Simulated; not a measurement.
P (space group R-3m)

```xyz
2
Lattice="1.7204 0.9933 2.9284 -1.7204 0.9933 2.9284 0.0000 -1.9866 2.9284" Properties=species:S:1:pos:R:3 pbc="T T T"
P      0.0000     0.0000     2.0545
P      0.0000     0.0000     6.7308
```

E(V) scan at fixed shape, V₀ the volume above. The atoms relax within the cell's symmetry.

Calculation: PBEsol (plane waves to 420 eV, PAW, scalar-relativistic). k mesh 16×16×16 (Γ-centred), Fermi-Dirac smearing 0.05 eV. The energy includes the smearing's −TS. Compression counts positive. The points do not follow one Birch-Murnaghan curve well, so no fit is quoted. P was relaxed with its symmetry unable to fall. This structure of P comes from the Materials Project and wasn't matched to a measured cell, so whether it has been observed is unchecked; the measured ambient cells at hand have space group No. 13 or 64. The zero of ΔE is the relaxed starting cell.

The scan covers V/V₀ from 0.840 to 1.160 in 9 points.

### Question
What pressure does the cell carry at V/V₀ = 0.840?

### Answer
19.3 GPa.

### Question
What is ΔE at V/V₀ = 1.160?

### Answer
74 meV/atom.

### Question
What is ΔE at V/V₀ = 0.840?

### Answer
110 meV/atom.

(A scan under strain: stresses follow from slopes of the energy per volume, elastic moduli from its curvatures.)
